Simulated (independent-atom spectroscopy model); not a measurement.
**Neutron scattering length density of PrNi**

Material: PrNi, density 7.514 g/cm³ (from a cell in the Crystallography Open Database). Computed from tabulated neutron scattering lengths and cross sections; absorption goes as the wavelength, and magnetic scattering is left out.

Wavelength 10 Å.

```
Scattering length density                                : 3.37 × 10⁻⁶ Å⁻²
Critical q                                               : 0.0130 Å⁻¹
Absorption coefficient                                   : 2.02 cm⁻¹
Incoherent coefficient                                   : 0.118 cm⁻¹
N × coherent cross section (no crystal structure)        : 0.361 cm⁻¹
1/e length, absorption and incoherent                    : 4.69 mm
X-ray scattering length density at Cu Kα (rₑNΣf₁, Henke) : 52.1 × 10⁻⁶ Å⁻²
```
